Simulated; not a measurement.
An unnamed-code run. Input:

Unnamed-code input:
```yaml
crystal:
  lattice:
    - [-1.4070821228, 1.4070821228, 1.4070821228]
    - [1.4070821228, -1.4070821228, 1.4070821228]
    - [1.4070821228, 1.4070821228, -1.4070821228]
  atoms:
    - { symbol: Cr, position: [0.0, 0.0, 0.0] }
kpoints:
  mp_grid: { grid: [20, 20, 20] }
  band_path:
    path:
      - [[0.0, 0.0, 0.0], [0.5, -0.5, 0.5], [0.0, 0.0, 0.5], [0.0, 0.0, 0.0], [0.25, 0.25, 0.25], [0.5, -0.5, 0.5]]  # Γ-H-N-Γ-P-H
      - [[0.25, 0.25, 0.25], [0.0, 0.0, 0.5]]  # P-N
    npoints: 18
basis: { xc_grid: 2 }
hamiltonian:
  xc: pbesol
  pseudopotentials: { kind: paw }
scf:
  n_extra_bands: 8
  convergence: { dr2_threshold: 0.0000000001 }
  occupations: { method: gaussian, width: 0.1 }
checkpoint: { write: metal.run }
output:
  forces: true
  stress: true
  eigenvalues: true
  cutoff_correction: 700 eV
  dos:
    e_range: [-15.0, 12.0]
    de: 0.05
    nscf_kmesh: { grid: [31, 31, 31] }
    projected: { site_lists: { cell: [Cr] } }
```

Output (shortened):

```
Pseudopotentials: kind: paw
Pseudopotential: Cr, paw, valence charge 14
Functional definition: PBEsol
Crystal: 1 atoms, lattice volume = 11.143 Å³
Basis set: ecut = 420 eV, 225 PW (Γ), exchange–correlation on 36×36×36 points (8 copies of the dense FFT grid, shifted against one another)
Bands: 15, of which v1, the nominal top of the filled ones, is band 7 counted from 1 (6 counted from 0)
Symmetry: 48 space group operations
Space group: Im-3m (ITA 229), of the structure as read, at distance tolerance 2.2e-5 Å
k-points: 256 of 8000
PAW frozen core: Cr, regenerated for the run's functional, and the local potential with it
Initial wavefunctions: pseudopotential atomic-orbital guess
Eigensolver: davidson
Functional: x = pbesol(κ = 0.804, μ = 0.12345679012345678), c = pbesol(β = 0.046)
SCF iter   1: F=—  HF=-3349.199783 eV  |F-HF|=—  |Δ(HF+E_count)|=         —  Δρ=1.27e-2  dr2=1.06e-2  ethr=1.77e-3  ⟨swp⟩=4.8  Hψ=17284  notcnv=0
all-band conjugate gradients solve this SCF's bands
preconditioner: auto → none
SCF iter   2: F=—  HF=-3349.197999 eV  |F-HF|=—  |Δ(HF+E_count)|=   1.78e-3  Δρ=6.66e-3  dr2=3.36e-3  ethr=7.59e-5  ⟨swp⟩=3.0  Hψ=9058  notcnv=0  defer=494
SCF iter   3: F=—  HF=-3349.196940 eV  |F-HF|=—  |Δ(HF+E_count)|=   1.06e-3  Δρ=1.81e-3  dr2=6.11e-5  ethr=2.40e-5  ⟨swp⟩=2.7  Hψ=5097  notcnv=0  defer=494
SCF iter   4: F=—  HF=-3349.196998 eV  |F-HF|=—  |Δ(HF+E_count)|=   5.77e-5  Δρ=1.73e-4  dr2=1.84e-6  ethr=4.37e-7  ⟨swp⟩=1.0  Hψ=3298  notcnv=0  defer=494
SCF iter   5: F=—  HF=-3349.196982 eV  |F-HF|=—  |Δ(HF+E_count)|=   1.54e-5  Δρ=1.35e-5  dr2=9.42e-9  ethr=1.31e-8  ⟨swp⟩=2.4  Hψ=4681  notcnv=0  defer=494
SCF iter   6: F=—  HF=-3349.196982 eV  |F-HF|=—  |Δ(HF+E_count)|=   1.13e-9  Δρ=1.23e-6  dr2=1.06e-10  ethr=6.73e-11  ⟨swp⟩=2.6  Hψ=5050  notcnv=0  defer=494
SCF iter   7: F=-3349.196982 eV  HF=-3349.196982 eV  |F-HF|=0.00e0  |Δ(HF+E_count)|=  3.18e-11  Δρ=8.41e-8  dr2=4.47e-13  ethr=1.00e-12  ⟨swp⟩=6.0  Hψ=12558  notcnv=0
SCF 1 converged in 7 iterations: F = -3349.196982 eV  dr2 = 4.47e-13
NSCF: frozen V_eff on 110 k-points
NSCF: frozen V_eff on 816 k-points
SCF converged after 7 iterations
Free energy (F): -3349.196982 eV
Harris-Foulkes:  -3349.196982 eV  (|F-HF|=0.00e0)
Internal energy: -3349.193731 eV  (E = F + TS)
E sigma→0 (E₀):  -3349.195357 eV
Entropy (-TS):   -0.003251 eV (-3.251 meV/atom)
Estimated correction to a cutoff of 700 eV: -0.002481 eV
Fermi energy:    20.143822 eV
--- Per-component energies (eV) ---
  E_band       = -134.247856
  E_kinetic    = 344.490829
  E_local      = -1143.595985  (includes V_loc(G=0)·N_el)
  E_nonlocal   = 80.101360
  E_hartree    = 501.292727
  E_xc         = -139.659962
  E_vxc        = -178.981341  (∫ρ·V_xc dr)
  E_paw        = -1167.086095  (= ΣΔE_a)
  E_vpaw       = -238.848510  (= ΣTr[D̂ρ^β])
  E_aug_tail   = 0.000368  (compensation charges beyond the density's cutoff)
  E_ewald      = -1824.896970
  E_core_change = 0.160000  (= ΣΔE_core)
  E_smearing   = -0.003251  (= −TS)
  E_closure    = 0.000000  (closes the sum)
  Σ components = -3349.196982   (vs F -3349.196982, Δ=0.00e0)
  [band-id]    e_kinetic+e_local+e_nonlocal+2·e_hartree+e_vxc+e_vpaw+e_augmentation_tail = -134.247826   (vs E_band -134.247856, Δ=2.92e-5)
--- Forces (eV/Å), atoms counted from 1 ---
  atom   1  Cr     0.00000000     0.00000000     0.00000000
  max |Σ_I F_I| component: 0.0 eV/Å
--- Stress (GPa, compression-positive) ---
       -0.002318       0.000000       0.000000
        0.000000      -0.002318       0.000000
        0.000000       0.000000      -0.002318
  P = ⅓ Tr σ = -0.0023 GPa (-0.023 kbar)
  The stress holds the Pulay correction. Without it, at fixed plane waves, as pw.x and ABINIT print it: P = -0.1010 GPa
  The stress includes an estimate of the error left by incomplete SCF convergence (largest component -0.0001 GPa).
--- Band table (eV; the first three rows and the last of 256) ---
  k-point 0: bands = ["-51.5437", "-22.3615", "-22.3615", "-22.3615", "12.0794", "19.1655", "19.1655", "19.1655", "21.3013", "21.3013", "42.6691", "42.6691", "42.6691", "50.0410", "50.0410"]
  k-point 1: bands = ["-51.5379", "-22.3883", "-22.3697", "-22.3617", "12.1933", "19.1198", "19.1584", "19.2449", "21.2488", "21.3046", "42.4041", "42.6391", "42.7483", "49.7122", "50.3359"]
  k-point 2: bands = ["-51.5208", "-22.4656", "-22.3933", "-22.3623", "12.5266", "18.9892", "19.1262", "19.4788", "21.1202", "21.3155", "41.6559", "42.4800", "42.9714", "49.1495", "50.9547"]
  k-point 255: bands = ["-51.1332", "-23.0747", "-23.0747", "-23.0747", "15.5263", "15.5263", "22.7400", "22.7400", "22.7400", "30.9838", "30.9838", "30.9838", "37.8075", "37.8075", "44.4129"]
  band table: 15 of 15 bands, residual norms ≤ 1.0e-3 eV
```

Cost: very roughly 10 core-seconds on shared cores.

Symmetry was held in the PBEsol relaxation. The run is not spin-polarised. Textbook magnetic order: a spin-density-wave antiferromagnet.

Potentials: the later of the program's two PAW sets.

The unnamed code is a plane-wave DFT program.
